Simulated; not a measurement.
# Two-dimensional VAs$_{4}$Ge$_{2}$, first-principles data

VAs₄Ge₂:
```
CELL_PARAMETERS angstrom
      3.67899     0.00000     0.00000
     -1.83950     3.18610     0.00000
      0.00000     0.00000    46.00000
ATOMIC_POSITIONS crystal
  As 0.33333 0.66667 0.39237
  Ge 0.66667 0.33333 0.41718
  As 0.66667 0.33333 0.46959
  V  0.00000 0.00000 0.50000
  As 0.66667 0.33333 0.53041
  Ge 0.66667 0.33333 0.58282
  As 0.33333 0.66667 0.60763
```
The run is spin-polarised; directions of the spins, atom by atom: 0 0 0 ↑ 0 0 0.
The layer is periodic in x and y and isolated along z.

Method: r²SCAN+D4 (plane waves, PAW). Lattice and atoms are relaxed at this level; other levels are named.

Structure:

```yaml
In-plane lattice: a = 3.679 Å
distance_between_the_outermost_nuclei: 9.90 Å
```

Electronic structure:

```yaml
electronic_character: metallic
work_function: 5.33 eV
```

Magnetism:

```yaml
magnetic_order: ferromagnetic
net_moment: 0.14 μB per atom
```

Charges:

```yaml
bader_charges: As -0.74 to -0.34, Ge +0.46, V +1.23 e
```

Space group P-6m2 (MA2Z4 (prismatic core, outer Z over the empty site)-type). The layer was typed in or built on a layer type; whether it exists free-standing was not checked. The cell was relaxed with r²SCAN+D4 under the symmetry of its start; whether a distortion lowers the energy is not shown. Magnetic state: ferromagnetic, the only order run, not a proven ground state. The cell computed holds one magnetic atom, so no antiferromagnetic order was within reach. Other orbital occupations within this spin state were not tried. A small band overlap can be real or an error of a semilocal functional.

Potentials: the later of the program's two PAW sets.
